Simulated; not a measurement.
MoS2 with indium replacing Mo: do the settings matter for the field gradients?

Cell: a supercell of MoS2 (space group P6_3/mmc) built from a COD entry, with all atoms left at the host's positions.

```
In Mo S
1.0
     9.50700    0.00000    0.00000
    -3.16900    5.48887    0.00000
     0.00000    0.00000   12.32400
In Mo S
1 11 24
Direct
  0.11111 0.33333 0.25000
  0.11111 0.83333 0.25000
  0.44444 0.33333 0.25000
  0.44444 0.83333 0.25000
  0.77778 0.33333 0.25000
  0.77778 0.83333 0.25000
  0.22222 0.16667 0.75000
  0.22222 0.66667 0.75000
  0.55556 0.16667 0.75000
  0.55556 0.66667 0.75000
  0.88889 0.16667 0.75000
  0.88889 0.66667 0.75000
  0.11111 0.33333 0.62300
  0.11111 0.83333 0.62300
  0.44444 0.33333 0.62300
  0.44444 0.83333 0.62300
  0.77778 0.33333 0.62300
  0.77778 0.83333 0.62300
  0.22222 0.16667 0.12300
  0.22222 0.66667 0.12300
  0.55556 0.16667 0.12300
  0.55556 0.66667 0.12300
  0.88889 0.16667 0.12300
  0.88889 0.66667 0.12300
  0.11111 0.33333 0.87700
  0.11111 0.83333 0.87700
  0.44444 0.33333 0.87700
  0.44444 0.83333 0.87700
  0.77778 0.33333 0.87700
  0.77778 0.83333 0.87700
  0.22222 0.16667 0.37700
  0.22222 0.66667 0.37700
  0.55556 0.16667 0.37700
  0.55556 0.66667 0.37700
  0.88889 0.16667 0.37700
  0.88889 0.66667 0.37700
```

Atoms are numbered from 1 in the order listed; like atoms form one site, named after its first atom.

Reference run. Computed with an electronic-structure code: DFT, PBE, plane waves and PAW, scalar-relativistic, collinear spin, 420 eV cutoff, Γ-centred 3×4×2 k-points, Fermi–Dirac smearing 0.01 eV. Start moments as typed (μB): 1 on each In, none on the rest.

Problem. The input is changed as follows: `kpoints.mp_grid.grid`: [3, 4, 2] → [2, 3, 1]. What happens to V_zz (10²¹ V/m²) and η?

Solution. 

```csv
site,atom,V_zz reference,η reference,V_zz changed,η changed
In,1,-9.12,0.19,-9.03,0.36
Mo2,2,-9.86,0.12,-9.82,0.17
Mo3,3,-9.44,0.30,-9.24,0.18
Mo4,4,-9.30,0.33,-9.73,0.23
Mo6,6,-9.52,0.42,-9.64,0.40
Mo9,9,-7.43,0.02,-7.68,0.02
Mo10,10,-7.35,0.01,-7.63,0.02
Mo12,12,-7.34,0.01,-7.64,0.02
S19,19,3.78,0.93,3.23,0.88
S20,20,3.80,0.96,3.68,0.87
S21,21,-4.09,0.13,-4.36,0.10
S23,23,-5.48,0.49,-5.67,0.44
```

The largest change of V_zz is on S19, from 3.78 to 3.23. In per cent, |V_zz| changes by -1 on In, -2 to +5 on Mo, -15 to +7 on S (all sites that start above 2). Where |V_zz| stays above 0.1, η moves most on In, from 0.19 to 0.36. The table leaves out 12 of the 24 sites, with |V_zz| up to 9.84; their tensors move by 0.24 at most along any direction. The statements above cover all sites. The absolute magnetisation of the cell goes from 0.8 to 0.1 μB. Density mixing stalled, and the program went over to minimising the free energy directly, which can end on another state. SCF iterations: 25 and 48. New warnings: seeded moment not kept, stability check not made. In the changed run the k-mesh is coarser than the standard one, so its values aren't converged ones.

On the reference run: The defect repeats with the cell of 36 atoms, so it feels its images: sites between two images don't show the values beside a lone defect, and zeros or small values of η there can come from the images' arrangement. Mo and S carry a gradient in the pure host already, so the values there aren't the defect's effect alone. The shape of the repeated cell lowers the symmetry of the defect's site from -6m2 to m, so η and the spread among like neighbours partly reflect the cell. The defect cell has no gap above 0.1 eV on its mesh, so the values can hang on the smearing and the k-mesh. Without spin–orbit coupling (the program notes it for In and Mo) the gradients can shift by some per cent, and by up to a factor of two as the program warns. The cell keeps the host's lattice, and with the defect in it the PBE pressure is 6 GPa. The run lost most of its start moments on In; a state with other moments may lie lower. The neighbours have not yet relaxed around the defect (largest force 2.1 eV/Å), and relaxing can change the values around it severalfold.

Of two timed runs behind this (inputs of 36 atoms), the shorter took 4.5 min of wall time and the longer 6.6 min, on 4 threads of Arm Neoverse V2. Launch command: `dft run input.yaml --threads 4 --pin off --max-ram 10240MiB --backend cpu --events-out ev --progress --plain --runs-dir out`. The machines were shared with other jobs. The program was a development build.
